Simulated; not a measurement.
ZnF2:
```cif
data_F4Zn2
_chemical_formula_sum 'Zn2 F4'
_space_group_name_H-M_alt 'P42/mnm'
_space_group_IT_number 136
_space_group_name_Hall '-P 4n 2n'
_cell_length_a 4.63051
_cell_length_b 4.63051
_cell_length_c 3.08771
_cell_angle_alpha 90.000
_cell_angle_beta 90.000
_cell_angle_gamma 90.000
loop_
_atom_site_label
_atom_site_type_symbol
_atom_site_symmetry_multiplicity
_atom_site_Wyckoff_symbol
_atom_site_fract_x
_atom_site_fract_y
_atom_site_fract_z
_atom_site_occupancy
Zn1 Zn 2 a 0.00000 0.00000 0.00000 1
F1 F 4 f 0.30325 0.30325 0.00000 1
```

Relaxed at zero pressure with LDA (plane waves, PAW).

### Question
The volume is lowered by 9 % and shape and atoms relax at that volume. What pressure results, and how do the axes share the change?

### Answer
15.2 GPa; a -3.8 %, b -3.8 %, c -1.6 %; the energy rises by 43 meV/atom.

### Question
The gap sampled on the k-mesh is 3.45 eV before. And after?

### Answer
3.59 eV.

### Question
Give the new structure.

### Answer

Space group P4₂/mnm (No. 136); a = b = 4.4535 Å, c = 3.0376 Å, α = β = γ = 90.00°

```
atom  site  symmetry       x       y       z
----  ----  --------  ------  ------  ------
Zn      2a      m.mm  0.0000  0.0000  0.0000
F       4f      m.2m  0.3024  0.3024  0.0000
```

The phase is kept; no other phase was compared at this pressure.

Space group P4_2/mnm (rutile). The cell was relaxed with LDA under the symmetry of its start.

Potentials: the later of the program's two PAW sets.
